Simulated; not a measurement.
## Trial inputs on HgF

The reference input for the program (plane-wave DFT with PAW):

```yaml
crystal:
  lattice:
    - [-1.83, 1.83, 5.45]
    - [1.83, -1.83, 5.45]
    - [1.83, 1.83, -5.45]
  atoms:
    - { symbol: Hg, position: [0.111, 0.111, 0.0] }
    - { symbol: Hg, position: [0.889, 0.889, 0.0] }
    - { symbol: F, position: [0.323, 0.323, 0.0] }
    - { symbol: F, position: [0.677, 0.677, 0.0] }
basis:
  ecutwfc: 420
kpoints:
  mp_grid: { grid: [6, 6, 6] }
hamiltonian:
  xc: pbe
scf:
  occupations: { method: gaussian, width: 0.1 }
output:
  forces: true
  stress: true
  eigenvalues: true
```

Command:

```bash
dft run input.yaml --threads 1 --pin off --max-ram 1331MiB --backend cpu --events-out ev --progress --plain --runs-dir out
```

The run converges in 7 SCF iterations on 30 irreducible k-points: pressure 3.96 GPa, largest force 2.553 eV/Å, gap on the sampled k-points 1.36 eV.

The inputs are trials, many of them unsound on purpose. Their numbers show the effect of the settings and aren't properties of the material. Each trial's input is given as a difference from the reference's; energies are extrapolated to zero smearing where there is one, and pressure is positive in compression.

Trial 1:

```diff
 basis:
-  ecutwfc: 420
+  ecutwfc: 260
 hamiltonian:
+  dispersion: d3bj
```

How does this run end?

The run converges in 7 SCF iterations on 30 irreducible k-points: pressure 2.17 GPa, largest force 2.485 eV/Å, gap on the sampled k-points 1.34 eV. It warns that the cutoff lies under the recommended one, 420 eV for these potentials.

Trial 2:

```diff
 kpoints:
-  mp_grid: { grid: [6, 6, 6] }
+  mp_grid: { grid: [7, 7, 1] }
 hamiltonian:
-  xc: pbe
+  xc: lda
 scf:
-  occupations: { method: gaussian, width: 0.1 }
+  occupations: { method: fermi_dirac, width: 0.023 }
+  n_extra_bands: 12
```

What does the program give?

The run converges in 7 SCF iterations on 16 irreducible k-points: pressure -4.43 GPa, largest force 2.646 eV/Å, gap on the sampled k-points 3.30 eV. It warns that the mesh lowers the symmetry.

Trial 3 (atom left out):

```diff
 crystal:
   atoms:
-    - { symbol: F, position: [0.677, 0.677, 0.0] }
 basis:
-  ecutwfc: 420
+  ecutwfc: 290
 kpoints:
-  mp_grid: { grid: [6, 6, 6] }
+  mp_grid: { grid: [2, 2, 2], shift: [0, 0, 0.5] }
 hamiltonian:
-  xc: pbe
+  xc: pw92
 scf:
-  occupations: { method: gaussian, width: 0.1 }
+  occupations: { method: fermi_dirac, width: "0.01 Ry" }
+  mixing: { algorithm: anderson, preconditioner: ldos }
+  initial_density: { chi_scale: 0, normalization: atom }
+  max_iter: 300
```

What happens?

The run converges in 10 SCF iterations on 3 irreducible k-points: pressure -1.10 GPa, largest force 3.368 eV/Å, no gap. It warns that the cutoff lies under the recommended one, 420 eV for these potentials; that the mesh lowers the symmetry.

Trial 4 (volume scaled):

```diff
 crystal:
   lattice:
-    - [-1.83, 1.83, 5.45]
-    - [1.83, -1.83, 5.45]
-    - [1.83, 1.83, -5.45]
+    - [-2.0665151194, 2.0665151194, 6.1543756289]
+    - [2.0665151194, -2.0665151194, 6.1543756289]
+    - [2.0665151194, 2.0665151194, -6.1543756289]
 basis:
-  ecutwfc: 420
+  ecutwfc: 440
 kpoints:
-  mp_grid: { grid: [6, 6, 6] }
+  mp_grid: { grid: [2, 2, 2] }
 hamiltonian:
-  xc: pbe
+  xc: pbesol
```

What happens?

The run converges in 8 SCF iterations on 4 irreducible k-points: pressure -9.53 GPa, largest force 0.852 eV/Å, gap on the sampled k-points 0.64 eV.

Trial 5 (volume scaled):

```diff
 crystal:
   lattice:
-    - [-1.83, 1.83, 5.45]
-    - [1.83, -1.83, 5.45]
-    - [1.83, 1.83, -5.45]
+    - [-1.8421195585, 1.8421195585, 5.4860937671]
+    - [1.8421195585, -1.8421195585, 5.4860937671]
+    - [1.8421195585, 1.8421195585, -5.4860937671]
-basis:
-  ecutwfc: 420
+basis: {}
 kpoints:
-  mp_grid: { grid: [6, 6, 6] }
+  mp_grid: { grid: [7, 5, 1] }
 hamiltonian:
+  dispersion: d4
 scf:
-  occupations: { method: gaussian, width: 0.1 }
+  occupations: { method: gaussian, width: "0.01 Ry" }
+  mixing: { algorithm: msr1 }
+  max_iter: 54
```

How does this run end?

The run converges in 7 SCF iterations on 18 irreducible k-points: pressure 0.35 GPa, largest force 2.512 eV/Å, gap on the sampled k-points 3.35 eV. It warns that the mesh lowers the symmetry.

Trial 6:

```diff
 basis:
-  ecutwfc: 420
+  ecutwfc: 620
 kpoints:
-  mp_grid: { grid: [6, 6, 6] }
+  mp_grid: { kspacing: 0.99 }
 scf:
+  max_iter: 30
+  convergence: { dr2_threshold: "1e-11 eV" }
```

What does the program give?

The run converges in 10 SCF iterations on 6 irreducible k-points: energy 11.2 meV per atom below the reference, pressure 3.75 GPa, largest force 2.571 eV/Å, gap on the sampled k-points 2.03 eV.

Wall times: PBEsol single point (4 atoms), 2.4 s; LDA single point (2 runs, 3 to 4 atoms), 1.8 to 4.1 s each; PBE+D3(BJ) single point (4 atoms), 3.7 s; PBE+D4 single point (4 atoms), 4.2 s; PBE single point (2 runs, 4 atoms), 4.3 to 5.9 s each. They ran on one thread (processor not recorded). This isn't a like-for-like benchmark. The program was a development build.
